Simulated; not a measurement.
Phonons of a relaxed structure of Pd by density-functional perturbation theory (low response-accuracy setting, no LO–TO term) at Γ and zone-boundary points with q components 0 or ½ of the primitive reciprocal vectors. These are PBE (plane waves to 420 eV, PAW, scalar-relativistic) values and carry that method's errors. Γ-centred k-mesh 20×20×20, Fermi–Dirac smearing 0.05 eV. The values are rounded to 5 cm⁻¹; in metals and narrow-gap cells they move by 10 % and more with mesh and smearing.

```xyz
1
Lattice="0.0000 1.9714 1.9714 1.9714 0.0000 1.9714 1.9714 1.9714 0.0000" Properties=species:S:1:pos:R:3 pbc="T T T"
Pd     0.0000     0.0000     0.0000
```

Space group Fm-3m (No. 225), fcc (Cu type).

Are there soft modes? Where, and how strong?

No instability shows at these points (nothing beyond 15i cm⁻¹, the threshold used here). Other wavevectors were not sampled, so this does not prove stability.

Give the phonon wavenumbers.


```json
[
 {"q": "Γ", "wavenumbers (cm⁻¹; i marks imaginary)": "0 (×3)"},
 {"q": "L (½, 0, 0)", "wavenumbers (cm⁻¹; i marks imaginary)": "105 (×2), 215"},
 {"q": "X (½, ½, 0)", "wavenumbers (cm⁻¹; i marks imaginary)": "145 (×2), 210"}
]
```

No spin polarisation in the result. A magnetic state may lie lower.
